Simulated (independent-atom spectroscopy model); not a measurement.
# Pm₃Au: electron backscattering and penetration

Material: Pm₃Au, density 9.514 g/cm³ (from a DFT-relaxed cell). Monte Carlo simulation with 6000 electron tracks, free-atom Dirac elastic cross sections and the Joy-Luo stopping power; no straggling, secondaries or channelling.

Beam tilt 30° from the normal.

```csv
beam (keV),backscatter coefficient,mean exit energy / beam energy,depth holding 99 % of tracks (nm),median deposition depth (nm),radius holding 90 % of exits (nm)
2,0.47,0.73,39,9.7,18
3,0.47,0.74,66,17,30
30,0.51,0.78,1900,540,1000
```

Run: 0.86 s of CPU time on 1 thread of Intel(R) Xeon(R) Processor @ 2.60GHz (shared host), peak memory 0.87 GiB.
